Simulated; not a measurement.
FeCl$_{2}$:
```xyz
3
Lattice="1.6850 0.9729 5.7673 -1.6850 0.9729 5.7673 0.0000 -1.9457 5.7673" Properties=species:S:1:pos:R:3 pbc="T T T"
Fe     0.0000     0.0000     0.0000
Cl     0.0000     0.0000     4.3764
Cl     0.0000     0.0000    12.9256
```
Starting moments (μB, in the order of the atoms Fe Cl Cl): 3.4 0.3 0.3.

Relaxed with LDA. Special points in fractions of this cell's reciprocal vectors: Γ (0.000, 0.000, 0.000); T (0.500, 0.500, 0.500); H2 (0.814, 0.186, 0.500); H0 (0.500, -0.186, 0.186); L (0.500, 0.000, 0.000); S0 (0.343, -0.343, 0.000); S2 (0.657, 0.000, 0.343); F (0.500, 0.000, 0.500).

### Question
List the band energies nearest the Fermi level at these points for DFT-LDA with PAW potentials.

### Answer
In eV from the Fermi level; about four levels below and three above (degenerate sets whole), none deeper than 8.9 eV; points with the same levels are listed once.

```tsv
k	below	above
Γ ↑	-2.58 -2.58 -0.67 -0.67	3.48 4.89 8.26 8.26
T ↑	-2.69 -2.69 -2.56 -0.60 -0.60	5.01 5.12 8.40
H2 ↑	-2.50 -2.47 -1.17 -1.07	5.23 6.07 7.27
L ↑	-2.78 -2.48 -1.01 -0.83	4.92 5.69 7.06
S0 ↑	-2.48 -2.48 -1.17 -1.07	5.21 6.42 7.02
F ↑	-2.78 -2.52 -0.65 -0.57	3.71 4.79 6.73
Γ ↓	-2.33 -2.33 -0.24 -0.24	0.06 1.54 1.54
T ↓	-2.43 -2.43 -0.24 -0.24	0.14 1.60 1.60
H2 ↓	-5.30 -4.70 -3.94 -3.84	0.17 0.28 0.39
L ↓	-4.10 -4.01 -3.50 -0.53	0.38 0.58 1.55
S0 ↓	-5.50 -4.69 -3.96 -3.86	0.18 0.32 0.35
F ↓	-3.81 -3.79 -3.68 -0.69	0.38 0.58 1.70
```

Space group R-3m. The workflow started from an entry of the Crystallography Open Database (COD). Its standing as an ambient phase is unchecked. The cell was relaxed with LDA under the symmetry of its start; whether a distortion lowers the energy is not shown. Magnetic state: ferromagnetic, the only order run, not a proven ground state. The cell computed holds one magnetic atom, so no antiferromagnetic order was within reach. No Hubbard U is applied. A crystal of weakly bound layers computed without a dispersion correction: the cell and the soft elastic constants depend strongly on that. Real FeCl$_{2}$ is an insulator; the metallic minority-spin Fe 3d bands here are a failure of LDA without U.

Potentials: the later of the program's two PAW sets.
